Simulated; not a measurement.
# Is this Sn₂As₃ stable against decomposition?

Method: DFT PBE, scalar-relativistic, plane waves, PAW. All cells share a 420 eV cutoff and Γ-centred k meshes spaced at most about 0.3 Å⁻¹ (about 0.25 or finer for metals, 2π included). No spin polarisation.

The zero of energy is the elements' standard structures at the same level; no fitted shifts are applied. The references include grey tin.

All energies are static (0 K, no zero-point motion). In Sn2As3 P4mm, Sn4As3 R-3m an odd number of electrons in the primitive cell allows no gap without spin; a larger cell or a magnetic state could open one. The reference form of As is held partly by dispersion forces, which this level lacks.

The competitors are the elements and 4 reference phases of this chemical system (from databases or known types: Sn3As, Sn3As4, Sn4As3, SnAs), relaxed at the same level; other known phases may be missing.

The candidate was reached from: Cu3Te2 type (P4mm).

```
CELL_PARAMETERS angstrom
3.92513 0.00000 0.00000
0.00000 3.92513 0.00000
0.00000 0.00000 8.60210
ATOMIC_POSITIONS crystal
Sn 0.00000 0.00000 0.70127
Sn 0.50000 0.50000 0.27362
As 0.50000 0.00000 0.95999
As 0.00000 0.50000 0.95999
As 0.00000 0.00000 0.37514
```

Question: Where does it stand against these competitors?

Answer: Not stable. Its formation energy is 0.208 eV/atom. The lowest competing mixture at this composition is this:

| phase | space group | source | share of atoms | ΔE_f (eV/atom) |
| --- | --- | --- | --- | --- |
| As | - | element | 0.3000 | -0.0010 |
| Sn4As3 | R-3m (No. 166) | COD | 0.7000 | -0.074 |

The lowest database cell of As (-0.0010) lies slightly below the reference, hence the non-zero entry.

The mixture lies at -0.052 eV/atom, and the candidate lies 0.26 eV/atom above it. The candidate matches no cell in the subsets of the Crystallography Open Database and the Materials Project at hand. The margin is far too high for a likely synthesis.
